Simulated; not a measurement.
## Ca2Nb2O6F: do the settings matter for the field gradients?

This input was run with an electronic-structure code:

```yaml
crystal:
  lattice:
    - [0.0, 5.21025, 5.21025]
    - [5.21025, 0.0, 5.21025]
    - [5.21025, 5.21025, 0.0]
  atoms:
    - { symbol: Ca, position: [0.125, 0.125, 0.125] }
    - { symbol: Ca, position: [0.625, 0.125, 0.125] }
    - { symbol: Ca, position: [0.125, 0.125, 0.625] }
    - { symbol: Ca, position: [0.125, 0.625, 0.125] }
    - { symbol: Nb, position: [0.625, 0.625, 0.625] }
    - { symbol: Nb, position: [0.125, 0.625, 0.625] }
    - { symbol: Nb, position: [0.625, 0.625, 0.125] }
    - { symbol: Nb, position: [0.625, 0.125, 0.625] }
    - { symbol: O, position: [0.7057383467, 0.2942616533, 0.2942616533] }
    - { symbol: O, position: [0.5442616533, 0.9557383467, 0.5442616533] }
    - { symbol: O, position: [0.2942616533, 0.7057383467, 0.7057383467] }
    - { symbol: O, position: [0.9557383467, 0.5442616533, 0.9557383467] }
    - { symbol: O, position: [0.2942616533, 0.7057383467, 0.2942616533] }
    - { symbol: O, position: [0.5442616533, 0.5442616533, 0.9557383467] }
    - { symbol: O, position: [0.7057383467, 0.2942616533, 0.7057383467] }
    - { symbol: O, position: [0.9557383467, 0.9557383467, 0.5442616533] }
    - { symbol: O, position: [0.5442616533, 0.9557383467, 0.9557383467] }
    - { symbol: O, position: [0.2942616533, 0.2942616533, 0.7057383467] }
    - { symbol: O, position: [0.9557383467, 0.5442616533, 0.5442616533] }
    - { symbol: O, position: [0.7057383467, 0.7057383467, 0.2942616533] }
    - { symbol: F, position: [0.0, 0.0, 0.0] }
    - { symbol: F, position: [0.25, 0.25, 0.25] }
kpoints:
  mp_grid: { grid: [6, 6, 6] }
scf:
  occupations: { method: fermi_dirac, width: 0.05 }
hamiltonian:
  xc: pbe
  pseudopotentials: { kind: paw }
output:
  forces: true
  stress: true
  populations: true
  efg:
    quadrupole_moments_barn: { Ca: -0.0408, Nb: -0.32, O: -0.02558 }
    contact_densities: true
basis:
  ecutrho_ratio: 8
```

It converged. Of its output the block on the nuclei alone is shown, without the SCF iterations, energies, forces and stress (one atom of each set):

```
--- PAW observables at the nuclei: V_zz in 10²¹ V/m², potentials from the cell's mean, atoms counted from 1 ---
  atom   1  Ca V_zz =    -0.869310   η = 0.0000   by run symmetry: allowed   C_q = +0.8576 MHz
            electrostatic potential = -2216.950035 V   contact ρ = 41252.597376 e/Å³
  atom   5  Nb V_zz =    +8.965546   η = 0.0000   by run symmetry: allowed   C_q = -69.3715 MHz
            electrostatic potential = -6134.178032 V   contact ρ = 540925.938107 e/Å³
  atom   9  O  V_zz =    -0.616350   η = 0.4976   by run symmetry: allowed   C_q = +0.3812 MHz
            electrostatic potential = -625.045325 V   contact ρ = 2157.198940 e/Å³
  atom  21  F  V_zz =    +0.000000   η = 0.0000   by run symmetry: forbidden
            electrostatic potential = -739.798045 V   contact ρ = 3126.436046 e/Å³
```

Question: Can these gradients be trusted, and how do they compare with a run on standard settings?

Answer: They agree with the standard run. Against the standard input the change is `basis.ecutrho_ratio`: not typed → 8. A site carries the number of its first atom; V_zz in 10²¹ V/m².

```
site  atom  V_zz standard  η standard  V_zz here  η here
  Ca     1          -0.87        0.00      -0.87    0.00
  Nb     5           8.96        0.00       8.97    0.00
   O     9          -0.62        0.49      -0.62    0.50
```

No V_zz moves by more than 0.01. Sites without a gradient aren't listed.

On the reference run: The run finds no gap above 0.1 eV (a metal, or nearly one), so the gradients can move by 10 % or more with the k-mesh. Without spin–orbit coupling (the program notes it for Nb) the gradients can shift by some per cent, and by up to a factor of two, as the program warns. Semilocal functionals can leave a metal where correlation in the d or f shell opens a gap in the real compound, and that would change the values at and beside Nb. The database positions were far from equilibrium, so the relaxed structure may not be the compound's real one.

Timing: of two timed runs behind this (inputs of 22 atoms), the shorter needed 48 s of wall time and the longer 2.6 min, on 2 threads of Intel Xeon at 2.5 GHz (Skylake/Cascade Lake). Launch command: `dft run input.yaml --threads 2 --pin off --max-ram 5120MiB --backend cpu --events-out ev --progress --plain --runs-dir out`. The hosts were shared, and the program was a development build.
